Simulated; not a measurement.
# From a trial cell to the properties of RaF2, relaxed from a CaCl2-type start to space group P4_2/mnm (read at 0.02 Å)

Computed with an electronic-structure code (plane waves, PAW, 600 eV cutoff): PBE, scalar-relativistic, no spin polarisation, 4×4×6 k-mesh, Gaussian smearing of 0.05 eV; PAW files: the program's generated set soft_2.

The start was a prototype's sites filled with these elements. The Crystallography Open Database lists the compound in space group Fm-3m, so this is a trial structure.

Starting cell:

```
CELL_PARAMETERS angstrom
6.57346 0.00000 0.00000
0.00000 6.77362 0.00000
0.00000 0.00000 4.42445
ATOMIC_POSITIONS crystal
Ra 0.00000 0.00000 0.00000
Ra 0.50000 0.50000 0.50000
F 0.27500 0.32500 0.00000
F 0.77500 0.17500 0.50000
F 0.22500 0.82500 0.50000
F 0.72500 0.67500 0.00000
```

The runs in order:

```csv
run,level,k-mesh,kind,V (Å³/atom),P (GPa),E − E(final) (meV/atom),gap on the mesh (eV)
1,PBE,4×4×4,fixed cell,32.83,-4.9,–,4.99
2,PBE,4×4×4,"shape and atoms relaxed, volume fixed",32.83,-4.3,–,5.05
3,PBE,4×4×4,"shape and atoms relaxed, volume fixed",31.90,-3.9,–,5.12
4,PBE,4×4×4,"shape and atoms relaxed, volume fixed",30.31,-3.3,–,5.22
5,PBE,4×4×4,"shape and atoms relaxed, volume fixed",28.79,-2.2,–,5.27
6,PBE,4×4×4,"shape and atoms relaxed, volume fixed",27.35,-0.8,–,5.30
7,PBE,4×4×6,"shape and atoms relaxed, volume fixed",27.35,-0.8,1.3,5.30
8,PBE,4×4×6,"shape and atoms relaxed, volume fixed",27.21,-0.6,0.7,5.31
9,PBE,4×4×6,"shape and atoms relaxed, volume fixed",26.85,-0.1,0.0,5.32
10,PBE,4×4×6,"shape and atoms relaxed, volume fixed",26.85,-0.1,0.0,5.32
11,PBE,4×4×6,"shape and atoms relaxed, volume fixed",26.85,-0.1,0.0,5.32
12,PBE,4×4×6,"shape and atoms relaxed, volume fixed",26.85,-0.1,0.0,5.32
```

At this volume the pressure is -0.08 GPa.

The final structure (symmetry read at 0.01 Å). Symmetry: Pnnm, No. 58, orthorhombic system. Conventional cell: a = 6.100 Å, b = 6.114 Å, c = 4.319 Å, α = 90.00°, β = 90.00°, γ = 90.00°. Ra (site symmetry 2/m) is surrounded by 6 F at 2.69 to 2.70 Å. F (site symmetry m) is surrounded by 3 Ra at 2.69 to 2.70 Å. (Neighbours are counted to 15 % beyond the shortest distance.)

```
atom  site  symmetry       x       y       z
  Ra    2a     ..2/m  0.0000  0.0000  0.0000
   F    4g       ..m  0.3120  0.3114  0.0000
```

At the final geometry the gap, band path included, is 5.32 eV. The equation of state gives B0 = 35 GPa. The runs in the table took roughly 30 core-minutes.

**What lies behind the numbers.**

Formal charges Ra²⁺, F⁻ balance and leave closed shells on every ion, so a band insulator is expected, and the gap is 5.32 eV.

Kohn–Sham gaps of semilocal functionals lie under measured ones, often by a third or more. These numbers lack spin–orbit coupling.
